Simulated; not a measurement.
Au2Pt, P6/mmm layer, relaxed and computed with two functionals (plane waves, PAW).

```tsv
functional	a (Å)
PBE	…
r²SCAN+D4	4.600
```

Fill in the missing entries.


- PBE, a (Å): 4.649

All cells were relaxed under the symmetry of their starts (and spin orders); stability against distortions was not tested throughout. Rows with no word on spin ran without spin polarisation. Spin–orbit coupling is left out wherever it is not named. Constructed layers (a layer type filled with these elements): Au2Pt, P6/mmm layer; Au2Pt, P6/mmm layer.

Potentials: the later of the program's two PAW sets.

The program is a plane-wave DFT code.
